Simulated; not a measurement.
## Mixing Eu and Yb in the structure of EuAgSeF

Level of theory: PBE+U (Eu 6 eV, Yb 6 eV), collinear spin where a start has a moment, scalar-relativistic; plane waves to 420 eV (PAW set soft_2), k-mesh 4×4×2.

End member EuAgSeF, relaxed:

```cif
data_structure
_symmetry_space_group_name_H-M 'P4/nmm:1'
_symmetry_Int_Tables_number 129
_cell_length_a 4.1918
_cell_length_b 4.1918
_cell_length_c 9.3524
_cell_angle_alpha 90.000
_cell_angle_beta 90.000
_cell_angle_gamma 90.000
_cell_volume 164.33
loop_
_atom_site_label
_atom_site_type_symbol
_atom_site_symmetry_multiplicity
_atom_site_Wyckoff_symbol
_atom_site_fract_x
_atom_site_fract_y
_atom_site_fract_z
_atom_site_occupancy
Eu1 Eu 2 c 0.50000 0.00000 0.34674 1
Ag1 Ag 2 a 0.00000 0.00000 0.00000 1
Se1 Se 2 c 0.00000 0.50000 0.19732 1
F1 F 2 b 0.00000 0.00000 0.50000 1
```

The end members, relaxed in this structure: Eu: 20.54 Å³ an atom, gap 0.79 eV; Yb: 19.16 Å³ an atom, gap 0.61 eV. The 4 Eu sites of a small cell are then shared in one or more ways, and cell and atoms relax.

Question: What does mixing cost, and does the volume follow the mean of the end members?

Answer: 

| sites taken | mixing energy (meV a mixed site) | volume (Å³ an atom) | volume over the mean of the ends (%) | gap (eV) | gap over the mean of the ends (eV) | moment (μB) |
| --- | --- | --- | --- | --- | --- | --- |
| 1 Eu, 3 Yb | 8.3 | 19.51 | 0.0 | 0.65 | -0.01 | 7.0 |
| 3 Eu, 1 Yb | 6.9 | 20.19 | 0.0 | 0.74 | -0.01 | 21.0 |

Ideal mixing entropy is worth up to 18 meV a site at 300 K and 60 meV at 1000 K, so the crystal should mix when hot, while all values are positive, and a gap in mixing near room temperature isn't ruled out.

One relaxed mixed cell (YbEu3Ag4Se4F4):

```
mixed
1.0
    -4.1605   -4.1602    0.0000
     4.1612   -4.1609    0.0000
     0.0000    0.0000    9.3308
Eu Yb Ag Se F
3 1 4 4 4
Direct
  0.7507 0.2495 0.3469
  0.2507 0.7495 0.3470
  0.2507 0.2495 0.6553
  0.7506 0.7495 0.6437
  0.0006 0.9996 0.9977
  0.5017 0.4997 0.9977
  0.0019 0.4994 0.9978
  0.5005 0.9999 0.9976
  0.2507 0.2494 0.1999
  0.7507 0.7495 0.1966
  0.2507 0.7495 0.7991
  0.7507 0.2496 0.7991
  0.9958 0.9948 0.5031
  0.5054 0.5043 0.5031
  0.9959 0.5043 0.5031
  0.5054 0.9948 0.5031
```

Caveats: open f or d shells may hold a state above the lowest; a small cell repeats its arrangement periodically, so this isn't a truly random crystal; the end members kept the symmetry of the structure while the mixed cells were free to distort, which can lower these; an end member made by putting another element on the site need not exist, and other phases weren't compared; gaps are taken on the k mesh.

Wall-clock times, where recorded: PBE+U single point (2 runs, 16 atoms), 11 to 33 s each; PBE+U cell relaxation (4 runs, 8 to 16 atoms), 60 s to 7.4 min each. They ran on 8 threads of Arm Neoverse V1. Launch command: `dft run input.yaml --threads 8 --pin off --max-ram 14336MiB --backend cpu --events-out ev --progress --plain --runs-dir out`. Each time covers all that its run computed. The hosts were shared with other jobs. The program was a development build.
